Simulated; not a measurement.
PbSe with Ba replacing Pb: gradients before and after relaxing the atoms

Start: a supercell of PbSe (rock salt type, Fm-3m) built from a COD entry, with all atoms left at the host's positions.

Space group Fm-3m (No. 225); a = 18.3639 Å.

| site | Wyckoff | site symmetry | x | y | z |
| --- | --- | --- | --- | --- | --- |
| Ba | 4a | m-3m | 0.0000 | 0.0000 | 0.0000 |
| Pb2 | 48h | m.m2 | 0.1667 | 0.1667 | 0.0000 |
| Pb5 | 32f | .3m | 0.3333 | 0.1667 | 0.1667 |
| Pb15 | 24e | 4m.m | 0.5000 | 0.5000 | 0.3333 |
| Se28 | 32f | .3m | 0.1667 | 0.1667 | 0.1667 |
| Se30 | 24e | 4m.m | 0.5000 | 0.5000 | 0.1667 |
| Se32 | 48i | m.m2 | 0.5000 | 0.3333 | 0.3333 |
| Se41 | 4b | m-3m | 0.5000 | 0.5000 | 0.5000 |

One atom of each set is listed; the run and its k-mesh use a cell of 54 atoms with edges of 12.99, 12.99, 12.99 Å.

The numbers come from a DFT calculation (PBE, plane waves and PAW, scalar-relativistic, 420 eV cutoff, Γ-centred 2×2×2 k-points, Fermi–Dirac smearing 0.01 eV).

The largest force at the start is 0.53 eV/Å. Relaxing the ions at fixed cell moves them by 0.092 Å at most (atom 30, Se) and 0.033 Å rms.

```json
{"site": "Ba", "moved (Å)": "0.000", "first shell before": "6 Se at 3.06 Å", "first shell after": "6 Se at 3.15 Å", "V_zz before (10²¹ V/m²)": "0.00", "η before": "–"}
{"site": "Pb2", "moved (Å)": "0.014", "first shell before": "6 Se at 3.06 Å", "first shell after": "6 Se at 3.04–3.07 Å", "V_zz before (10²¹ V/m²)": "-0.30", "η before": "0.67"}
{"site": "Pb5", "moved (Å)": "0.000", "first shell before": "6 Se at 3.06 Å", "first shell after": "6 Se at 3.06 Å", "V_zz before (10²¹ V/m²)": "-0.068", "η before": "0.00"}
{"site": "Pb15", "moved (Å)": "0.025", "first shell before": "6 Se at 3.06 Å", "first shell after": "6 Se at 2.99–3.07 Å", "V_zz before (10²¹ V/m²)": "0.54", "η before": "0.00"}
{"site": "Se28", "moved (Å)": "0.004", "first shell before": "6 Pb at 3.06 Å", "first shell after": "6 Pb at 3.06 Å", "V_zz before (10²¹ V/m²)": "0.12", "η before": "0.00"}
{"site": "Se30", "moved (Å)": "0.092", "first shell before": "5 Pb at 3.06 Å, 1 Ba at 3.06 Å", "first shell after": "5 Pb at 2.99–3.07 Å, 1 Ba at 3.15 Å", "V_zz before (10²¹ V/m²)": "-10.47", "η before": "0.00"}
{"site": "Se32", "moved (Å)": "0.008", "first shell before": "6 Pb at 3.06 Å", "first shell after": "6 Pb at 3.04–3.07 Å", "V_zz before (10²¹ V/m²)": "0.22", "η before": "0.16"}
```

Task: What are V_zz and η after the relaxation?

Result: 

| site | V_zz after | η after | change of V_zz |
| --- | --- | --- | --- |
| Ba | 0.00 | – | 0.00 |
| Pb2 | -0.58 | 0.05 | – |
| Pb5 | <0.005 | – | +0.07 |
| Pb15 | -3.04 | 0.00 | -3.58 |
| Se28 | -0.055 | 0.00 | -0.17 |
| Se30 | -8.89 | 0.00 | +1.58 |
| Se32 | -0.60 | 0.58 | – |

The largest change of V_zz along a kept axis is on Pb15, from 0.54 to -3.04. In per cent, |V_zz| changes by -15 on Se (all sites that start above 0.5, bar those whose gradient vanishes or changes sign or whose main axis turns by over 40°). V_zz changes sign on Pb15 (same axis), Se28 (same axis). On Pb2, Se32 the largest principal value lies along another axis in the second run, so the two V_zz can't be compared directly. Other sites without a gradient aren't listed.

The defect repeats with the cell of 54 atoms, so it feels its images: sites between two images don't show the values beside a lone defect, and zeros or small values of η there can come from the images' arrangement. Spin–orbit coupling is left out, which by the program's warning shifts gradients at and beside heavy atoms such as Pb by some per cent, and by up to a factor of two. With a gap of 0.4 eV on this mesh, small gradients can still move by 0.1 × 10²¹ V/m² or more as the k-mesh gets denser.
Before: The neighbours have not yet relaxed around the defect (largest force 0.53 eV/Å), so a real crystal will differ.
After: The relaxation keeps the site symmetry m-3m of the start, so the impurity can't leave its site; a start off the site could end lower.

Timing: of two timed runs behind this (inputs of 54 atoms), the shorter took 61 s of wall time and the longer 2.3 min, on 4 threads of Intel Xeon Platinum 8375C (Ice Lake). Launch command: `dft run input.yaml --threads 4 --pin off --max-ram 10240MiB --backend cpu --events-out ev --progress --plain --runs-dir out`. The machines were shared, and the program was a development build.
